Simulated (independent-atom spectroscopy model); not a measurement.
Simulated: specular X-ray reflectivity by Parratt recursion with Névot-Croce roughness and Henke factors; no beam divergence or background; θ is the grazing angle of incidence, not 2θ. Photon energy 8047.8 eV (λ = 1.5406 Å).

Q: A film of PbS lies on SiC (density 3.21 g/cm³, roughness 0.97 nm). What thickness, density and surface roughness give this curve?

(θ (°), log₁₀ R): (0.090, -0.02), (0.130, -0.04), (0.170, -0.05), (0.210, -0.07), (0.250, -0.10), (0.290, -0.16), (0.330, -0.34), (0.370, -0.98), (0.410, -1.14), (0.450, -1.31), (0.490, -1.86), (0.530, -1.89), (0.570, -1.83), (0.610, -2.10), (0.650, -2.51), (0.690, -2.43), (0.730, -2.37), (0.770, -2.57), (0.810, -2.91), (0.850, -2.91), (0.890, -2.82), (0.930, -2.92), (0.970, -3.19), (1.010, -3.31), (1.050, -3.22), (1.090, -3.24), (1.130, -3.42), (1.170, -3.60), (1.210, -3.59), (1.250, -3.56), (1.290, -3.65), (1.330, -3.82), (1.370, -3.89), (1.410, -3.87), (1.450, -3.90), (1.490, -4.01), (1.530, -4.12), (1.570, -4.15), (1.610, -4.16), (1.650, -4.23), (1.690, -4.32), (1.730, -4.39), (1.770, -4.41), (1.810, -4.45), (1.850, -4.52), (1.890, -4.59), (1.930, -4.64), (1.970, -4.67), (2.010, -4.72), (2.050, -4.79), (2.090, -4.84), (2.130, -4.89), (2.170, -4.93), (2.210, -4.98), (2.250, -5.04), (2.290, -5.09), (2.330, -5.13), (2.370, -5.18), (2.410, -5.23), (2.450, -5.28)

A: The curve was made with thickness 23.6 nm, density 6.54 g/cm³ and roughness 0.34 nm. In a fit the fringe spacing fixes the thickness, the fringe contrast, and the critical angle where the film's is the higher one, the density, and the decay at high angle the roughness. Three successive clear minima on this grid, from 0.85° to 1.17°, give λ/(2Δsin θ) ≈ 28 nm without a refraction correction.
